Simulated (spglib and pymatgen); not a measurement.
# AlCr2C: a form to analyse

The cell below is in an arbitrary setting: basis, origin, orientation and order of atoms are not standard.

```
AlCr2C
1.0
    1.41255     2.44661    12.60137
   -2.82510     0.00000   -12.60137
   -2.82510     0.00000     0.00000
Al C Cr
2 2 4
Direct
  0.71990   0.19740   0.11970
  0.05323   0.03073   0.95303
  0.38656   0.11406   0.53637
  0.38656   0.61406   0.03637
  0.71990   0.86234   0.45476
  0.05323   0.69567   0.28809
  0.05323   0.36579   0.61797
  0.71990   0.53246   0.78464
```

**Question.** Reduce this cell to its standard setting and name the space group.

**Answer.** Hexagonal, point group 6/mmm, Pearson symbol hP8; the primitive cell holds 8 atoms. Sites, in one of the equivalent choices of origin:

Space group P6₃/mmc (No. 194); a = b = 2.8251 Å, c = 12.6014 Å, α = β = 90.00°, γ = 120.00°

```
atom  site  symmetry       x       y       z
----  ----  --------  ------  ------  ------
Al      2d      -6m2  0.6667  0.3333  0.2500
Cr      4f       3m.  0.3333  0.6667  0.0851
C       2a      -3m.  0.0000  0.0000  0.0000
```

The structure is the DFT-relaxed one (GGA, GGA+U or r2SCAN) of Materials Project entry mp-9956. By spglib and pymatgen, symprec 0.01 Å.
